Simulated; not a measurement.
This cell of HfO₂ (tetragonal-ZrO2 type, space group P4_2/nmc) is off equilibrium:

```
CELL_PARAMETERS angstrom
      3.60443     0.00000     0.00000
      0.00000     3.60443     0.00000
      0.00000     0.00000    10.52853
ATOMIC_POSITIONS crystal
  Hf 0.00000 0.99969 0.00000
  Hf 0.00000 0.00031 0.50000
  Hf 0.50000 0.50031 0.25000
  Hf 0.50000 0.49969 0.75000
  O  0.00000 0.50070 0.09662
  O  0.00000 0.49930 0.59662
  O  0.00000 0.48983 0.34662
  O  0.00000 0.51017 0.84662
  O  0.50000 0.99930 0.15338
  O  0.50000 0.00070 0.65338
  O  0.50000 0.98983 0.40338
  O  0.50000 0.01017 0.90338
```

Method: PBE (plane waves to 420 eV, PAW, scalar-relativistic). k mesh 9×9×3 (Γ-centred), Fermi-Dirac smearing 0.05 eV. Stress and pressure are positive under compression. HfO2 is run without spin polarisation. HfO2 was relaxed with its symmetry unable to fall. Spin-orbit coupling is left out, though Hf is heavy. This is a high-temperature form of HfO2.

**Question.** Predict the force on every atom, in eV/Å.

**Answer.** 
```json
[
 {"atom": "Hf1", "Fx": "0.000", "Fy": "0.000", "Fz": "0.001"},
 {"atom": "Hf2", "Fx": "0.000", "Fy": "0.000", "Fz": "0.001"},
 {"atom": "Hf3", "Fx": "0.000", "Fy": "0.000", "Fz": "-0.001"},
 {"atom": "Hf4", "Fx": "0.000", "Fy": "0.000", "Fz": "-0.001"},
 {"atom": "O5", "Fx": "0.000", "Fy": "0.000", "Fz": "0.003"},
 {"atom": "O6", "Fx": "0.000", "Fy": "0.000", "Fz": "0.003"},
 {"atom": "O7", "Fx": "0.000", "Fy": "-0.001", "Fz": "-0.007"},
 {"atom": "O8", "Fx": "0.000", "Fy": "0.001", "Fz": "-0.007"},
 {"atom": "O9", "Fx": "0.000", "Fy": "0.000", "Fz": "-0.003"},
 {"atom": "O10", "Fx": "0.000", "Fy": "0.000", "Fz": "-0.003"},
 {"atom": "O11", "Fx": "0.000", "Fy": "-0.001", "Fz": "0.007"},
 {"atom": "O12", "Fx": "0.000", "Fy": "0.001", "Fz": "0.007"}
]
```

(A displaced cell: forces are minus the slopes of the energy, force constants its curvatures, and phonons follow from these.)
